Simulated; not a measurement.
FeS₂:
```yaml
crystal:
  lattice:
    - [4.41504, 0.00000, 0.00000]
    - [0.00000, 5.41780, 0.00000]
    - [0.00000, 0.00000, 3.40053]
  atoms:
    - { symbol: Fe, position: [0.00000, 0.00000, 0.00000] }
    - { symbol: Fe, position: [0.50000, 0.50000, 0.50000] }
    - { symbol: S, position: [0.19298, 0.38322, 0.00000] }
    - { symbol: S, position: [0.69298, 0.11678, 0.50000] }
    - { symbol: S, position: [0.30702, 0.88322, 0.50000] }
    - { symbol: S, position: [0.80702, 0.61678, 0.00000] }
```

Relaxed with HSE06. Special points in fractions of this cell's reciprocal vectors: Γ (0.000, 0.000, 0.000); X (0.500, 0.000, 0.000); S (0.500, 0.500, 0.000); Y (0.000, 0.500, 0.000); Z (0.000, 0.000, 0.500); U (0.500, 0.000, 0.500); R (0.500, 0.500, 0.500); T (0.000, 0.500, 0.500).

**Question.** List the band energies nearest the valence-band maximum at these points for DFT-HSE06 with PAW potentials.

**Answer.** In eV from the valence-band maximum; about four levels below and three above (degenerate sets whole), none deeper than 8.9 eV; points with the same levels are listed once.

| k | below | above |
|---|---|---|
| Γ | -1.32 -1.23 -1.22 -0.69 | 2.72 3.18 4.56 |
| X | -1.19 -1.19 -0.10 -0.10 | 3.40 3.40 3.45 3.45 |
| S | -1.20 -1.20 -1.13 -1.13 | 3.07 3.07 3.53 3.53 |
| Y | -1.26 -1.26 -0.86 -0.86 | 2.60 2.60 4.06 4.06 |
| Z | -1.43 -1.43 -1.18 -1.18 | 3.28 3.28 3.50 3.50 |
| U | -1.21 -1.21 -1.07 -1.07 | 3.27 3.27 3.86 3.86 |
| R | -1.17 -1.17 -1.11 -1.11 | 3.22 3.22 3.99 3.99 |
| T | -1.85 -1.85 -1.18 -1.18 | 2.88 2.88 3.80 3.80 |

Space group Pnnm. Symmetry was held in the HSE06 relaxation. The workflow began spin-polarised and lost its moments. The hybrid was solved on a coarse mesh, the path and, where they were found, the r²SCAN edge points; its band edges are the extreme levels among these.

Potentials: the later of the program's two PAW sets.
